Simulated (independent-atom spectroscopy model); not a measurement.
**X-ray reflectivity of CdTe / La / InSb / AlAs / Al₂O₃**

Model calculation of the specular X-ray reflectivity by Parratt recursion with Névot-Croce roughness and Henke factors; no beam divergence or background; θ is the grazing angle of incidence, not 2θ. Photon energy 6930.3 eV; layers from the top.

| layer | density (g/cm³) | thickness (nm) | roughness of its top (nm) |
| --- | --- | --- | --- |
| CdTe | 5.71 | 2.51 | 0.84 |
| La | 5.38 | 2.15 | 0.58 |
| InSb | 5.39 | 2.21 | 0.72 |
| AlAs | 3.26 | 3.92 | 0.35 |
| Al₂O₃ | 3.95 | substrate | 0.71 |

(θ (°), log₁₀ R): (0.100, -0.04), (0.150, -0.07), (0.200, -0.10), (0.250, -0.14), (0.300, -0.24), (0.350, -1.03), (0.400, -1.03), (0.450, -1.10), (0.500, -1.25), (0.550, -1.45), (0.600, -1.70), (0.650, -2.03), (0.700, -2.43), (0.750, -2.89), (0.800, -3.16), (0.850, -3.08), (0.900, -2.96), (0.950, -2.92), (1.000, -2.94), (1.050, -3.02), (1.100, -3.13), (1.150, -3.28), (1.200, -3.43), (1.250, -3.59), (1.300, -3.75), (1.350, -3.92), (1.400, -4.13), (1.450, -4.38), (1.500, -4.74), (1.550, -5.26), (1.600, -5.72), (1.650, -5.35), (1.700, -5.01), (1.750, -4.83), (1.800, -4.76), (1.850, -4.75), (1.900, -4.80), (1.950, -4.91), (2.000, -5.06), (2.050, -5.25)

The reflectivity stays below one half from 0.35° on. Away from its ends the grid shows 2 minima deeper than 0.02 in log₁₀ R, and log₁₀ R is -5.2 at 2.05°.
